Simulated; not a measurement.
Input file for the program:

Input:
```yaml
crystal:
  lattice:
    - [3.0613626788, 0.0, 0.0]
    - [-1.5306813394, 2.6249681684, 0.0]
    - [0.0, 0.0, 35.0]
  periodic: [true, true, false]
  atoms:
    - { symbol: O, position: [0.6666666667, 0.3333333333, 0.4363880048] }
    - { symbol: Ga, position: [0.0, 0.0, 0.4557144715] }
    - { symbol: O, position: [0.0, 0.0, 0.5064575989] }
    - { symbol: Ga, position: [0.3333333333, 0.6666666667, 0.543480197] }
    - { symbol: O, position: [0.6666666667, 0.3333333333, 0.5636119952] }
kpoints:
  mp_grid: { grid: [12, 12, 1] }
hamiltonian:
  xc: r2scan
  dispersion: d4
  pseudopotentials: { kind: paw }
scf:
  occupations: { method: gaussian, width: 0.005 }
relax:
  f_tol: 0.005
  max_steps: 150
output:
  eigenvalues: true
  stress: true
  write_potential: true
  volumetric_format: []
```

Output (shortened):

```
WARN output.stress: scf.convergence.dr2_threshold = 2.5e-8 eV (the default of a walk held to its f_tol) is looser than the 5e-10 eV advised for a printed …
Pseudopotential: O, paw, valence charge 6
Pseudopotential: Ga, paw, valence charge 13
Functional definition: r2SCAN
Crystal: 5 atoms, lattice volume = 281.259 Å³
Basis set: ecut = 500 eV, 7251 PW (Γ), exchange–correlation on 96×96×1024 points (64 copies of the dense FFT grid, shifted against one another)
Bands: 27, of which v1, the nominal top of the filled ones, is band 22 counted from 1 (21 counted from 0)
Symmetry: 2 space group operations
Space group: Cm (ITA 8), of the structure as read, at distance tolerance 6.6e-5 Å
k-points: 43 of 144 (time reversal used)
SCF 1 converged in 8 iterations: F = -9288.436271 eV  dr2 = 7.41e-8
relax step   1: F+E_penalty+E_count = -9288.43627133 eV  Δ(F+E_penalty+E_count) = +0.000e0 eV  max|allowed force component| = 1.106e-1 eV/Å  Δτ_max = 0.0000 Å  (8 SCF iters, dr2 threshold 6.25e-7 eV, accepted)
Crystal: 5 atoms, lattice volume = 281.259 Å³
SCF 2 converged in 5 iterations: F = -9288.437486 eV  dr2 = 3.91e-7
relax step   2: F+E_penalty+E_count = -9288.43748554 eV  Δ(F+E_penalty+E_count) = -1.214e-3 eV  max|allowed force component| = 8.073e-2 eV/Å  Δτ_max = 0.0074 Å  (5 SCF iters, dr2 threshold 7.64e-7 eV, accepted)
Crystal: 5 atoms, lattice volume = 281.259 Å³
SCF 3 converged in 5 iterations: F = -9288.438078 eV  dr2 = 2.90e-7
  Residual-converged pass: ⟨swp⟩=1.1  Hψ=1340  notcnv=0  max |occ|·‖R‖ = 7.1e-9 eV (tolerance 1.0e-8 eV)  dr2=2.90e-7  dr2_τ=3.27e-8  dr2_onsite=2.95e-8  max |Δocc| = 0.0e0
relax step   3: F+E_penalty+E_count = -9288.43807761 eV  Δ(F+E_penalty+E_count) = -5.921e-4 eV  max|allowed force component| = 4.556e-2 eV/Å  Δτ_max = 0.0057 Å  (5 SCF iters, dr2 threshold 4.07e-7 eV, accepted)
Crystal: 5 atoms, lattice volume = 281.259 Å³
SCF 4 converged in 5 iterations: F = -9288.438283 eV  dr2 = 8.44e-8
  Residual-converged pass: ⟨swp⟩=1.1  Hψ=1356  notcnv=0  max |occ|·‖R‖ = 7.1e-9 eV (tolerance 1.0e-8 eV)  dr2=8.44e-8  dr2_τ=9.06e-9  dr2_onsite=1.87e-8  max |Δocc| = 0.0e0
relax step   4: F+E_penalty+E_count = -9288.43828309 eV  Δ(F+E_penalty+E_count) = -2.055e-4 eV  max|allowed force component| = 2.145e-2 eV/Å  Δτ_max = 0.0050 Å  (5 SCF iters, dr2 threshold 6.61e-7 eV, accepted)
Crystal: 5 atoms, lattice volume = 281.259 Å³
SCF 5 converged in 7 iterations: F = -9288.438478 eV  dr2 = 8.65e-9
relax step   5: F+E_penalty+E_count = -9288.43847804 eV  Δ(F+E_penalty+E_count) = -1.950e-4 eV  max|allowed force component| = 5.248e-3 eV/Å  Δτ_max = 0.0103 Å  (7 SCF iters, dr2 threshold 1.02e-7 eV, accepted)
Crystal: 5 atoms, lattice volume = 281.259 Å³
SCF 6 converged in 7 iterations: F = -9288.438488 eV  dr2 = 1.09e-9
relax step   6: F+E_penalty+E_count = -9288.43848800 eV  Δ(F+E_penalty+E_count) = -9.957e-6 eV  max|allowed force component| = 7.673e-3 eV/Å  Δτ_max = 0.0034 Å  (7 SCF iters, accepted)
Crystal: 5 atoms, lattice volume = 281.259 Å³
SCF 7 converged in 5 iterations: F = -9288.438490 eV  dr2 = 4.59e-9
relax step   7: F+E_penalty+E_count = -9288.43848968 eV  Δ(F+E_penalty+E_count) = -1.675e-6 eV  max|allowed force component| = 3.332e-4 eV/Å  Δτ_max = 0.0007 Å  (5 SCF iters, accepted)
Crystal: 5 atoms, lattice volume = 281.259 Å³
SCF 8 converged in 2 iterations: F = -9288.438490 eV  dr2 = 1.47e-9
WARN: The output density's exchange-correlation potential varies sharply where the density is thin …
SCF converged after 2 iterations
Stability not checked: this state was not tested for a lower state beside it, because too few of the mixer's solves of this state at the end of the SCF gave a …
Free energy (F): -9288.438490 eV
Harris-Foulkes:  -9288.438490 eV  (|F-HF|=4.67e-10)
Internal energy: -9288.438490 eV  (E = F + TS)
E sigma→0 (E₀):  -9288.438490 eV
Fermi energy:    -6.457194 eV
--- Per-component energies (eV) ---
  E_band       = -766.548540
  E_kinetic    = 760.111756
  E_local      = -152571.393863  (includes V_loc(G=0)·N_el)
  E_nonlocal   = 1013.070872
  E_hartree    = 75714.458553
  E_xc         = -341.592686
  E_vxc        = -431.660694  (∫ρ·V_xc dr)
  E_paw        = -4506.036269  (= ΣΔE_a)
  E_vpaw       = -992.004648  (= ΣTr[D̂ρ^β])
  E_aug_tail   = 0.002932  (compensation charges beyond the density's cutoff)
  E_vtau       = 26.405967  (kinetic-family band-sum trace: ∫τ·v_τ [+ j·A + Jᵃ·Aᵃ] dr)
  E_ewald      = 70644.729191
  E_disp       = -0.387013  (pairwise vdW)
  E_core_change = -1.401962  (= ΣΔE_core)
  E_smearing   =  0.000000  (= −TS)
  E_closure    = 0.000000  (closes the sum)
  Σ components = -9288.438490   (vs F -9288.438490, Δ=0.00e0)
--- Forces (eV/Å), atoms counted from 1 ---
  atom   1  O      0.00000000     0.00002020     0.00000648
  atom   2  Ga     0.00000000     0.00004133     0.00029817
  atom   3  O      0.00000000     0.00000890    -0.00027808
  atom   4  Ga     0.00000000    -0.00001218    -0.00004249
  atom   5  O      0.00000000    -0.00006292     0.00003962
  max |Σ_I F_I| component: 2.37e-5 eV/Å
--- 2D stress c σ (N/m, compression-positive) ---
       -1.799651       0.000000       0.000000
        0.000000      -1.145013       0.000000
        0.000000       0.000000       0.000000
  P = ½ c Tr σ = -1.4723 N/m
--- Band table (eV; the first three rows and the last of 43) ---
  k-point 0: bands = ["-28.4826", "-26.7336", "-25.2425", "-22.2337", "-22.2231", "-21.7613", "-21.7587", "-21.5527", "-20.2673", "-20.2539", "-19.9590", "-19.9271", "-19.9197", "-13.6790", "-10.6189", "-10.6130", "-10.5531", "-8.2164", "-8.2110", "-8.1779", …
  k-point 1: bands = ["-28.4395", "-26.6759", "-25.2368", "-22.2145", "-22.2074", "-21.7775", "-21.7605", "-21.5343", "-20.2512", "-20.2370", "-19.9618", "-19.9198", "-19.8957", "-13.6219", "-10.9560", "-10.7037", "-10.6321", "-8.7418", "-8.3653", "-8.2146", …
  k-point 2: bands = ["-28.3214", "-26.5140", "-25.2217", "-22.1625", "-22.1554", "-21.8095", "-21.7645", "-21.4926", "-20.2099", "-20.1897", "-19.9755", "-19.9165", "-19.7986", "-13.5204", "-11.7391", "-10.9459", "-10.8622", "-9.5017", "-8.7240", "-8.7078", …
  k-point 42: bands = ["-27.8555", "-25.8287", "-25.1410", "-22.0192", "-21.9075", "-21.8280", "-21.6000", "-21.2742", "-20.0393", "-20.0286", "-20.0071", "-19.8618", "-19.3259", "-14.7517", "-13.1564", "-12.4835", "-11.7821", "-10.8376", "-10.4417", …
  ° read free of the cell's end (the report's vacuum.weakly_bound_levels)
--- Relaxed structure (7 steps of the walk, 7 accepted, 0 SCFs on fresh bases) ---
  F+E_penalty+E_count = -9288.43848968 eV   max|allowed force component| = 3.332e-4 eV/Å
  cell:  # Å, volume = 281.2593 Å³
    - [3.0613626788, 0.0, 0.0]
    - [-1.5306813394, 2.6249681684, 0.0]
    - [0.0, 0.0, 35.0]
  atoms:
    - { symbol: O, position: [0.6679656199332252, 0.33593123986645046, 0.43665692103205755] }
    - { symbol: Ga, position: [0.0025402365643213748, 0.0050804731286427495, 0.455729587873045] }
    - { symbol: O, position: [0.0027926161723587626, 0.005585232344717525, 0.506482975909261] }
    - { symbol: Ga, position: [0.3293161535638131, 0.6586323071276262, 0.5434274657814667] }
    - { symbol: O, position: [0.6640520404162815, 0.3281040808325629, 0.5633553168041696] }
```

Cost: roughly 8 core-minutes on shared cores.

This run is a variant of the relaxed cell: strain +1 % along x, +0 % along y, atoms relaxed.

The layer was typed in or built on a layer type; whether it exists free-standing was not checked. The strained cell keeps its size and symmetry.

Potentials: the later of the program's two PAW sets.

The program is a plane-wave DFT code.
